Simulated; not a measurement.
**How far is this PrBr3 from the hull?**

Computed with DFT PBE, scalar-relativistic, plane waves, PAW, and for the lanthanide a 4f-in-core norm-conserving potential. No spin polarisation.

The zero of energy is the elements' standard structures at the same level; no fitted shifts are applied. The references include crystalline Br.

All energies are static (0 K, no zero-point motion). The reference form of Br is held partly by dispersion forces, which this level lacks.

The competitors are the elements and 2 reference phases of this chemical system (from databases or known types: Pr2Br5, PrBr3), relaxed at the same level; other known phases may be missing.

The candidate was reached from: ScF3 type (R32).

```
Pr Br
1.0
     3.47548    2.00657    3.70903
    -3.47548    2.00657    3.70903
     0.00000   -4.01313    3.70903
Pr Br
1 3
Direct
  0.00000 0.00000 0.00000
  0.50000 0.15816 0.84184
  0.84184 0.50000 0.15816
  0.15816 0.84184 0.50000
```

**Question.** Where does it stand against these competitors?

**Answer.** Not the lowest form: another structure of the same formula lies lower. Its formation energy is -1.806 eV/atom. The lowest competing phase at this composition is this:

```csv
phase,space group,source,share of atoms,ΔE_f (eV/atom)
PrBr3,P6_3/m (No. 176),COD,1.0000,-1.901
```

The candidate lies 95 meV/atom above this phase. The candidate matches no cell in the subsets of the Crystallography Open Database and the Materials Project at hand. It is metastable at best. Checks: no imaginary mode at Γ (other wave vectors untested).

The lanthanide is trivalent by construction, without f bands, f moments or other valences. The reference runs of the other elements, and any phases without the lanthanide, used 420 eV, which shifts energies against them by under 10 meV/atom. The lanthanide's reference is the lowest of its hcp, dhcp and fcc cells.
